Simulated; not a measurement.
KLuS2:
```
CELL_PARAMETERS angstrom
      1.97591     1.14079     7.30261
     -1.97591     1.14079     7.30261
      0.00000    -2.28159     7.30261
ATOMIC_POSITIONS crystal
  Lu 0.50000 0.50000 0.50000
  K  0.00000 0.00000 0.00000
  S  0.23308 0.23308 0.23308
  S  0.76692 0.76692 0.76692
```

Relaxed with r²SCAN.

Question: Give charges and volumes of the independent atoms from Bader basins, plane-wave PAW r²SCAN.

Answer: 

```
atom  Bader charge (e)  Bader volume (Å³)
----  ----------------  -----------------
Lu1              +2.00               13.9
K2               +0.81               20.7
S3               -1.41               32.1
```

Space group R-3m. The workflow started from an entry of the Crystallography Open Database (COD, 301 K). Whether it is the stable phase at ambient conditions was not checked. Symmetry was held in the r²SCAN relaxation; its stability against distortions is not shown here. Spin–orbit coupling is left out wherever it is not named.

Potentials: the later of the program's two PAW sets.
